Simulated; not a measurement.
How much do the gradients of CaIn2As2 depend on the method?

Cell: a structure deposited in the COD, ions relaxed with PBE at fixed cell.

Space group P6_3/mmc (No. 194); a = 4.1482, c = 17.7260 Å, γ = 120.00°.

| site | Wyckoff | site symmetry | x | y | z |
| --- | --- | --- | --- | --- | --- |
| Ca | 2a | -3m. | 0.0000 | 0.0000 | 0.0000 |
| In | 4f | 3m. | 0.3333 | 0.6667 | 0.1713 |
| As | 4f | 3m. | 0.3333 | 0.6667 | 0.6013 |

One atom of each set is listed.

First run. Method: Kohn–Sham DFT, PBE, plane waves and PAW, scalar-relativistic, 420 eV cutoff, Γ-centred 9×9×2 k-points, Fermi–Dirac smearing 0.05 eV.

| site | V_zz (10²¹ V/m²) | η |
| --- | --- | --- |
| Ca | 0.47 | 0.00 |
| In | -9.18 | 0.00 |
| As | -4.42 | 0.00 |

Second run. The same atoms and settings, except that the functional is r2SCAN and the cutoff is 500 eV.

Question: What does the second run give?

Answer: 

```json
{"site": "Ca", "V_zz": "0.47", "η": "0.00", "change of V_zz": "0.00"}
{"site": "In", "V_zz": "-10.45", "η": "0.00", "change of V_zz": "-1.27"}
{"site": "As", "V_zz": "-4.66", "η": "0.00", "change of V_zz": "-0.24"}
```

The largest change of V_zz is on In, from -9.18 to -10.45. In per cent, |V_zz| changes by +14 on In, +6 on As (all sites that start above 2). The first run finds no gap above 0.1 eV, the second does.

Without spin–orbit coupling (the program notes it for In) the gradients can shift by some per cent, and by up to a factor of two, as the program warns.
For the first run: The run finds no gap above 0.1 eV (a metal, or nearly one), so the gradients can move by 10 % or more with the k-mesh.
For the second run: With a gap of 0.5 eV on this mesh, small gradients can still move by 0.1 × 10²¹ V/m² or more as the k-mesh gets denser.

Timing: of two timed runs behind this (inputs of 10 atoms), the shorter took 95 s of wall time and the longer 2.2 min, on one thread of Arm Neoverse V1. Launch command: `dft run input.yaml --threads 1 --pin off --max-ram 3072MiB --backend cpu --events-out ev --progress --plain --runs-dir out`. The hosts were shared, so the times are rough. The program was a development build.
